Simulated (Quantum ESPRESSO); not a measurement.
AlPO₄ is taken in the orthorhombic space group C222₁ (No. 20), Pearson symbol oS24. Lattice parameters: a = 7.0545 Å, b = 7.0792 Å, c = 6.9466 Å, α = β = γ = 90.00°. O1 on 8c is coordinated by 1 P at 1.522 Å and 1 Al at 1.738 Å (bent). O2 on 8c is surrounded by 1 P at 1.525 Å and 1 Al at 1.736 Å (bent). Al on 4a sees 4 O at 1.736 Å (tetrahedral). P on 4b is surrounded by 4 O at 1.522–1.525 Å (tetrahedral). (Neighbours: up to the widest gap in distance over summed covalent radii, below 1.35, at either atom; cation-cation contacts left out.)
(The calculation used a cell of 12 atoms; values per cell refer to that cell.)

The geometry is that of Materials Project entry mp-4051, symmetrised and not relaxed again.

**Question.** What does PBEsol (pw.x of Quantum ESPRESSO, ONCV potentials, scalar-relativistic) give for the electronic structure near the Fermi level?

**Answer.** The PBEsol gap is direct, 5.70 eV at Γ. 

Letters of k points follow the standard setting of the lattice, whose axes may be ordered differently from the printed cell.
